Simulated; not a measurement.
Clean, relaxed (110) surface of SnAu, space group P6_3/mmc (No. 194) (top face towards +c; atoms held fixed, by place in the list: 1, 2, 3, 4, 5, 6, 7, 8):

```
CELL_PARAMETERS angstrom
5.66981 0.00000 0.00000
0.00000 7.64564 0.00000
0.00000 0.00000 23.62131
ATOMIC_POSITIONS crystal
Sn 0.75000 0.16667 0.35984
Sn 0.25000 0.83333 0.35984
Au 0.00000 0.50000 0.35984
Au 0.50000 0.50000 0.35984
Sn 0.75000 0.66667 0.45328
Sn 0.25000 0.33333 0.45328
Au 0.00000 0.00000 0.45328
Au 0.50000 0.00000 0.45328
Sn 0.75000 0.17326 0.54522
Sn 0.25000 0.82674 0.54522
Au 0.00000 0.50000 0.54911
Au 0.50000 0.50000 0.54911
Sn 0.75000 0.66948 0.64124
Sn 0.25000 0.33052 0.64124
Au 0.00000 0.00000 0.63366
Au 0.50000 0.00000 0.63366
```

Theory: DFT PBE, scalar-relativistic, plane waves, PAW. Cutoff 420 eV; k points 5×4×1 on the computed 16-atom cell (Γ-centred); Gaussian smearing, width 0.10 eV; no spin polarisation. The cell repeats along c with a dipole correction in the vacuum.

Zn (atom) is adsorbed on the top face, one adsorbate per 43.3 Å², and relaxed from 2 starting sites (fractions of a and b). E_ads counts from the clean slab and the free adsorbate (spin-polarised where it has unpaired electrons); negative means bound. Heights count from the highest slab atom after relaxation. Δφ is the top face's. Δp counts per cell along +c. Bonded neighbours lie within 1.25 times the sum of covalent radii (1.35 for H) and, on that scale, within 12 % of the closest. With the adsorbate the cell is lengthened along c to keep the vacuum.

| start | ends at | E_ads (eV) | height (Å) | shortest contact | Δφ (eV) | Δp (e·Å) |
| --- | --- | --- | --- | --- | --- | --- |
| top (Sn) at (0.75, 0.67) | (0.75, 0.32), 5 bonded neighbours (Au and Sn) | -1.13 | 0.45 | Zn–Au 2.74 Å | -0.11 | +0.029 |
| hollow (Au-Sn-Au) at (0.25, 0.78) | (0.25, 0.68), 5 bonded neighbours (Au and Sn) | -1.13 | 0.47 | Zn–Au 2.74 Å | -0.12 | +0.029 |


Each end is the local minimum or symmetric point that its start leads to. The slab is only 6.6 Å thick, so the energies aren't converged with thickness.

Cost: 3 runs of about 60 core-minutes in all, on Intel Xeon 6975P-C (Granite Rapids) (shared hosts).